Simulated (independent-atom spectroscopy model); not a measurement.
## X-ray reflectivity of Nb₂O₅ / Rh / ZnO / SiO₂

Model calculation of the specular X-ray reflectivity by Parratt recursion with Névot-Croce roughness and Henke factors; no beam divergence or background; θ is the grazing angle of incidence, not 2θ. Photon energy 17479.3 eV; layers from the top.

| layer | density (g/cm³) | thickness (nm) | roughness of its top (nm) |
| --- | --- | --- | --- |
| Nb₂O₅ | 4.26 | 18.7 | 0.28 |
| Rh | 11.46 | 13.8 | 0.2 |
| ZnO | 5.56 | 38.4 | 0.76 |
| SiO₂ | 2.2 | substrate | 0.68 |

(θ (°), log₁₀ R): (0.060, 0.00), (0.070, -0.01), (0.080, -0.01), (0.090, -0.01), (0.100, -0.01), (0.110, -0.01), (0.120, -0.02), (0.130, -0.03), (0.140, -0.05), (0.150, -0.12), (0.160, -0.13), (0.170, -0.07), (0.180, -0.07), (0.190, -0.09), (0.200, -0.17), (0.210, -0.33), (0.220, -0.43), (0.230, -0.67), (0.240, -1.01), (0.250, -1.36), (0.260, -1.84), (0.270, -1.27), (0.280, -1.46), (0.290, -1.69), (0.300, -1.66), (0.310, -1.66), (0.320, -1.82), (0.330, -1.86), (0.340, -1.80), (0.350, -2.29), (0.360, -2.52), (0.370, -2.22), (0.380, -2.54), (0.390, -2.58), (0.400, -2.50), (0.410, -2.51), (0.420, -2.53), (0.430, -2.44), (0.440, -2.20), (0.450, -2.29)

The reflectivity stays below one half from 0.21° on. Away from its ends the grid shows 7 minima deeper than 0.02 in log₁₀ R, and log₁₀ R is -2.3 at 0.45°. Above the critical angle this step would barely resolve the fastest fringes.
